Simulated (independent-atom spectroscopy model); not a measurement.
# X-ray reflectivity of WO₃ / AlN / CaF₂ / WSe₂ / InP

Model calculation of the specular X-ray reflectivity by Parratt recursion with Névot-Croce roughness and Henke factors; no beam divergence or background; θ is the grazing angle of incidence, not 2θ. Photon energy 8047.8 eV; layers from the top.

```tsv
layer	density (g/cm³)	thickness (nm)	roughness of its top (nm)
WO₃	6.3	15.9	0.82
AlN	2.89	2.97	0.26
CaF₂	2.75	4.82	0.57
WSe₂	9.14	18.8	0.23
InP	4.81	substrate	0.15
```

(θ (°), log₁₀ R): (0.070, -0.01), (0.090, -0.02), (0.110, -0.02), (0.130, -0.02), (0.150, -0.03), (0.170, -0.03), (0.190, -0.04), (0.210, -0.05), (0.230, -0.06), (0.250, -0.07), (0.270, -0.09), (0.290, -0.13), (0.310, -0.29), (0.330, -0.43), (0.350, -0.18), (0.370, -0.25), (0.390, -0.48), (0.410, -1.17), (0.430, -1.29), (0.450, -1.32), (0.470, -1.17), (0.490, -1.01), (0.510, -1.13), (0.530, -1.64), (0.550, -3.72), (0.570, -2.25), (0.590, -2.08), (0.610, -2.34), (0.630, -2.28), (0.650, -2.03), (0.670, -2.07), (0.690, -2.47), (0.710, -2.98), (0.730, -2.40), (0.750, -2.13), (0.770, -2.14), (0.790, -2.32), (0.810, -2.49), (0.830, -2.46), (0.850, -2.46), (0.870, -2.61), (0.890, -2.81), (0.910, -2.73), (0.930, -2.58), (0.950, -2.56), (0.970, -2.73), (0.990, -3.02), (1.010, -3.15), (1.030, -3.08), (1.050, -3.13)

The reflectivity stays below one half from 0.39° on. Away from its ends the grid shows 8 minima deeper than 0.02 in log₁₀ R, and log₁₀ R is -3.1 at 1.05°.
